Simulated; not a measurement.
K$_{2}$CaB$_{2}$O$_{6}$ in the program, relaxation

Input:

```yaml
crystal:
  lattice:
    - [0.0, 5.380495, 0.0]
    - [4.772316, -2.690247, 0.0]
    - [-1.548051, 2.690247, -5.726819]
  atoms:
    - { symbol: O, position: [0.278, 0.378, 0.822] }
    - { symbol: O, position: [0.722, 0.622, 0.178] }
    - { symbol: K, position: [0.21117, 0.73919, 0.31685] }
    - { symbol: K, position: [0.78883, 0.26081, 0.68315] }
    - { symbol: O, position: [0.297, 0.7617, 0.7257] }
    - { symbol: O, position: [0.261, 0.2383, 0.2743] }
    - { symbol: O, position: [0.703, 0.2383, 0.2743] }
    - { symbol: O, position: [0.739, 0.7617, 0.7257] }
    - { symbol: B, position: [0.437, 0.626, 0.752] }
    - { symbol: B, position: [0.563, 0.374, 0.248] }
    - { symbol: Ca, position: [0.0, 0.0, 0.0] }
  symmetry: { tolerance: 0.0003 }
kpoints:
  mp_grid: { grid: [4, 4, 4], shift: [0, 0, 0] }
magnetization:
  spin_polarized: false
scf:
  occupations: { method: fermi_dirac, width: 0.0285 }
  lower_state_search: "off"
hamiltonian:
  pseudopotentials: { kind: paw }
  xc: pbe
basis:
  ecutwfc: 420
  fft_grid_basis: typed
relax:
  max_steps: 40
  cell: { p_target: 0.0 }
  f_tol: 0.03
output:
  forces: true
  stress: true
  eigenvalues: true
  populations: true
  elf: true
  write_potential: true
  volumetric_format: npy
  dos:
    e_range: [-12, 8]
    de: 0.05
    projected: { site_lists: { B: [B], Ca: [Ca], K: [K], O: [O] } }
  bader: false
checkpoint:
  read: saved_state
```

The command:

```bash
dft run input.yaml --threads 2 --pin off --max-ram 2560MiB --backend cpu --events-out ev --progress --plain --runs-dir out
```

Origin of the cell: a known structure type with other elements, at an estimated volume, so it need not be a known compound.

The saved state is a converged single point of the same cell.

Output (shortened):

```
SCF iter   1: F=—  HF=-8616.879643 eV  Δρ=1.11e-3  dr2=4.46e-4  defer=1
SCF iter   2: F=—  HF=-8616.883234 eV  Δρ=3.12e-4  dr2=1.41e-4  defer=1
SCF iter   3: F=—  HF=-8616.883238 eV  Δρ=2.10e-4  dr2=6.49e-5  defer=1
SCF iter   4: F=—  HF=-8616.883225 eV  Δρ=1.31e-4  dr2=2.85e-5  defer=1
SCF iter   5: F=—  HF=-8616.883225 eV  Δρ=6.22e-5  dr2=5.61e-6  defer=1
SCF iter   6: F=—  HF=-8616.883225 eV  Δρ=3.45e-5  dr2=1.59e-6  defer=1
SCF iter   7: F=—  HF=-8616.883226 eV  Δρ=1.17e-5  dr2=1.76e-7  defer=1
SCF iter   8: F=-8616.883226 eV  HF=-8616.883226 eV  Δρ=1.97e-6  dr2=3.27e-9
relax step   1: F+E_penalty+E_count = -8616.883226 eV  Δ(F+E_penalty+E_count) = +0.000e0 eV  max|allowed force component| = 6.964e-1 eV/Å  Δτ_max = 0.0000 Å  P = +4.409 GPa  Ω = 147.050 Å³  ( […]
relax step   2: F+E_penalty+E_count = -8617.115481 eV  Δ(F+E_penalty+E_count) = -2.323e-1 eV  max|allowed force component| = 9.738e-1 eV/Å  Δτ_max = 0.1952 Å  P = -1.062 GPa  Ω = 163.768 Å³ […]
relax step   3: F+E_penalty+E_count = -8617.121528 eV  Δ(F+E_penalty+E_count) = -6.046e-3 eV  max|allowed force component| = 8.851e-1 eV/Å  Δτ_max = 0.1186 Å  P = -1.678 GPa  Ω = 164.644 Å³ […]
relax step   4: F+E_penalty+E_count = -8617.200774 eV  Δ(F+E_penalty+E_count) = -7.925e-2 eV  max|allowed force component| = 1.869e-1 eV/Å  Δτ_max = 0.0414 Å  P = -0.406 GPa  Ω = 161.716 Å³ […]
relax step   5: F+E_penalty+E_count = -8617.217419 eV  Δ(F+E_penalty+E_count) = -1.665e-2 eV  max|allowed force component| = 1.785e-1 eV/Å  Δτ_max = 0.1564 Å  P = +0.389 GPa  Ω = 161.867 Å³ […]
relax step   6: F+E_penalty+E_count = -8617.234688 eV  Δ(F+E_penalty+E_count) = -1.727e-2 eV  max|allowed force component| = 1.546e-1 eV/Å  Δτ_max = 0.0620 Å  P = +0.154 GPa  Ω = 162.246 Å³ […]
relax step   7: F+E_penalty+E_count = -8617.262403 eV  Δ(F+E_penalty+E_count) = -2.772e-2 eV  max|allowed force component| = 2.756e-1 eV/Å  Δτ_max = 0.1603 Å  P = -0.421 GPa  Ω = 162.601 Å³ […]
relax step   8: F+E_penalty+E_count = -8617.271563 eV  Δ(F+E_penalty+E_count) = -9.160e-3 eV  max|allowed force component| = 2.624e-1 eV/Å  Δτ_max = 0.0972 Å  P = -0.382 GPa  Ω = 161.711 Å³ […]
relax step   9: F+E_penalty+E_count = -8617.282146 eV  Δ(F+E_penalty+E_count) = -1.058e-2 eV  max|allowed force component| = 5.289e-2 eV/Å  Δτ_max = 0.0405 Å  P = +0.161 GPa  Ω = 161.192 Å³ […]
relax step  10: F+E_penalty+E_count = -8617.280889 eV  Δ(F+E_penalty+E_count) = +1.257e-3 eV  max|allowed force component| = 2.271e-1 eV/Å  Δτ_max = 0.0148 Å  P = +0.041 GPa  Ω = 161.246 Å³ […]
relax step  11: F+E_penalty+E_count = -8617.283360 eV  Δ(F+E_penalty+E_count) = -1.214e-3 eV  max|allowed force component| = 5.160e-2 eV/Å  Δτ_max = 0.0076 Å  P = +0.011 GPa  Ω = 161.577 Å³ […]
relax step  12: F+E_penalty+E_count = -8617.284057 eV  Δ(F+E_penalty+E_count) = -6.966e-4 eV  max|allowed force component| = 2.794e-3 eV/Å  Δτ_max = 0.0088 Å  P = +0.008 GPa  Ω = 161.546 Å³ […]
relax step  13: F+E_penalty+E_count = -8617.369519 eV  Δ(F+E_penalty+E_count) = -8.546e-2 eV  max|allowed force component| = 3.212e-3 eV/Å  Δτ_max = 0.0000 Å  P = +0.803 GPa  Ω = 161.546 Å³  stress off target by 1.36e0 GPa […]
relax step  14: F+E_penalty+E_count = -8617.375592 eV  Δ(F+E_penalty+E_count) = -6.073e-3 eV  max|allowed force component| = 3.683e-2 eV/Å  Δτ_max = 0.0186 Å  P = +0.227 GPa  Ω = 163.779 Å³ […]
relax step  15: F+E_penalty+E_count = -8617.373612 eV  Δ(F+E_penalty+E_count) = +1.980e-3 eV  max|allowed force component| = 1.227e-2 eV/Å  Δτ_max = 0.0106 Å  P = -0.075 GPa  Ω = 165.286 Å³ […]
relax step  16: F+E_penalty+E_count = -8617.373832 eV  Δ(F+E_penalty+E_count) = -2.198e-4 eV  max|allowed force component| = 8.747e-3 eV/Å  Δτ_max = 0.0019 Å  P = -0.038 GPa  Ω = 165.227 Å³ […]
relax step  17: F+E_penalty+E_count = -8617.374008 eV  Δ(F+E_penalty+E_count) = -1.760e-4 eV  max|allowed force component| = 7.556e-3 eV/Å  Δτ_max = 0.0019 Å  P = +0.022 GPa  Ω = 165.170 Å³ […]
relax step  18: F+E_penalty+E_count = -8617.389675 eV  Δ(F+E_penalty+E_count) = -1.567e-2 eV  max|allowed force component| = 7.473e-3 eV/Å  Δτ_max = 0.0000 Å  P = +0.084 GPa  Ω = 165.170 Å³  stress off target by 2.33e-1 GPa […]
relax step  19: F+E_penalty+E_count = -8617.388589 eV  Δ(F+E_penalty+E_count) = +1.086e-3 eV  max|allowed force component| = 1.503e-3 eV/Å  Δτ_max = 0.0035 Å  P = -0.005 GPa  Ω = 165.681 Å³ […]
relax step  20: F+E_penalty+E_count = -8617.390255 eV  Δ(F+E_penalty+E_count) = -1.666e-3 eV  max|allowed force component| = 1.529e-3 eV/Å  Δτ_max = 0.0000 Å  P = +0.001 GPa  Ω = 165.681 Å³  stress off target by 5.61e-2 GPa […]
relax step  21: F+E_penalty+E_count = -8617.389827 eV  Δ(F+E_penalty+E_count) = +4.285e-4 eV  max|allowed force component| = 4.521e-2 eV/Å  Δτ_max = 0.0032 Å  P = +0.056 GPa  Ω = 165.743 Å³ […]
relax step  22: F+E_penalty+E_count = -8617.390152 eV  Δ(F+E_penalty+E_count) = +1.029e-4 eV  max|allowed force component| = 1.061e-2 eV/Å  Δτ_max = 0.0008 Å  P = +0.014 GPa  Ω = 165.706 Å³ […]
relax step  23: F+E_penalty+E_count = -8617.390318 eV  Δ(F+E_penalty+E_count) = -1.656e-4 eV  max|allowed force component| = 1.064e-2 eV/Å  Δτ_max = 0.0000 Å  P = +0.015 GPa  Ω = 165.706 Å³  stress off target by 3.40e-2 GPa […]
SCF 23 converged in 4 iterations: F = -8617.390318 eV  dr2 = 3.84e-11
basis re-selected at this cell: Δ(F+E_penalty+E_count) = -1.656e-4 eV, ΔP = +0.001 GPa vs the last step (what re-selecting the basis moved, of the pressure what is left beyond the Pulay corre […]
SCF converged after 4 iterations
Free energy (F): -8617.390318 eV
Harris-Foulkes:  -8617.390318 eV  (|F-HF|=1.64e-11)
Internal energy: -8617.364574 eV  (E = F + TS)
E sigma→0 (E₀):  -8617.377446 eV
Entropy (-TS):   -0.025744 eV (-2.340 meV/atom)
Fermi energy:    3.043932 eV
--- Per-component energies (eV) ---
  E_band       = -503.751484
  E_kinetic    = 1935.856432
  E_local      = -4412.985731  (includes V_loc(G=0)·N_el)
  E_nonlocal   = 402.412745
  E_hartree    = 1526.813712
  E_xc         = -913.680994
  E_vxc        = -1140.355399  (∫ρ·V_xc dr)
  E_paw        = -3528.179249  (= ΣΔE_a)
  E_vpaw       = -342.321630  (= ΣTr[D̂ρ^β])
  E_aug_tail   = 0.014772  (compensation charges beyond the density's cutoff)
  E_ewald      = -3627.616261
  E_smearing   = -0.025744  (= −TS)
  Σ components = -8617.390318   (vs F -8617.390318, Δ=0.00e0)
--- Forces (eV/Å), atoms counted from 1 ---
  atom   1  O     -0.008714    -0.000000    -0.002926
  atom   2  O      0.008714     0.000000     0.002926
  atom   3  K     -0.000334    -0.000000    -0.002441
  atom   4  K      0.000334     0.000000     0.002441
  atom   5  O     -0.000052    -0.001745    -0.002762
  atom   6  O      0.000052    -0.001745     0.002762
  atom   7  O      0.000052     0.001745     0.002762
  atom   8  O     -0.000052     0.001745    -0.002762
  atom   9  B      0.008738     0.000000     0.010638
  atom  10  B     -0.008738    -0.000000    -0.010638
  atom  11  Ca     0.000000    -0.000000     0.000000
  max |Σ_I F_I| component: 1.73e-18 eV/Å
--- Stress (GPa, compression-positive) ---
        0.012083       0.000000       0.000802
        0.000000       0.000216       0.000000
        0.000799       0.000000       0.034012
  P = ⅓ Tr σ = 0.0154 GPa (0.154 kbar)
--- Relaxed structure (19 steps of the walk, 17 accepted, 4 SCFs on fresh bases) ---
  F+E_penalty+E_count = -8617.390318 eV   max|allowed force component| = 1.064e-2 eV/Å   (the final SCF, on the basis selected at the relaxed cell)
  cell:  # Å, volume = 165.7064 Å³
    - [-2.892e-7, 5.521571, -1.628e-7]
    - [4.782696, -2.760785, 0.016553]
    - [-1.571282, 2.760785, -6.280294]
  atoms:
    - { symbol: O, position: [0.269126, 0.301360, 0.763107] }
    - { symbol: O, position: [0.730874, 0.698640, 0.236893] }
    - { symbol: K, position: [0.203444, 0.796615, 0.389726] }
    - { symbol: K, position: [0.796556, 0.203385, 0.610274] }
    - { symbol: O, position: [0.269110, 0.730888, 0.763160] }
    - { symbol: O, position: [0.301383, 0.269112, 0.236840] }
    - { symbol: O, position: [0.730890, 0.269112, 0.236840] }
    - { symbol: O, position: [0.698617, 0.730888, 0.763160] }
    - { symbol: B, position: [0.411760, 0.588127, 0.764606] }
    - { symbol: B, position: [0.588240, 0.411873, 0.235394] }
    - { symbol: Ca, position: [2.652e-19, 1.866e-19, 2.202e-19] }
--- Löwdin populations: 11 sites ---
  site symbol       q [e]
     0      O      6.6468
     1      O      6.6468
     2      K      8.1631
     3      K      8.1631
     4      O      6.6467
     5      O      6.6467
     6      O      6.6467
     7      O      6.6467
     8      B      2.4788
     9      B      2.4788
    10     Ca      8.2519
  spilling = 0.008341 (of n_electrons = 70.000000)
```

Before:

Space group C2/m (No. 12); the run's cell has a = 5.380 Å, b = 5.478 Å, c = 6.514 Å, α = 114.19°, β = 65.61°, γ = 119.41°. Shortest distances: B–O 1.35 Å, Ca–O 2.29 Å, O–O 2.37 Å, K–O 2.73 Å, B–B 2.92 Å, B–K 3.16 Å.

The relaxed structure.

Space group R-3m (No. 166); the run's cell has a = 5.522 Å, b = 5.522 Å, c = 7.038 Å, α = 113.09°, β = 66.90°, γ = 120.00°. Shortest distances: B–O 1.37 Å, Ca–O 2.35 Å, O–O 2.37 Å, K–O 2.93 Å, B–B 3.32 Å, B–K 3.33 Å.

```
Free energy lowered by  : 46.1 meV/atom
Volume change           : 12.69 %
Final pressure          : 0.02 GPa
Relaxation steps listed : 23
```

Caveats: no spin, though holes on the anions or broken bonds may carry moments; the k mesh is coarse if the cell is a metal; the relaxation held the start's symmetry, so the end may be a saddle point.

Time: 120 s on 2 threads of Arm Neoverse V2, with other jobs on the host, peak memory 0.54 GiB, from a saved density.
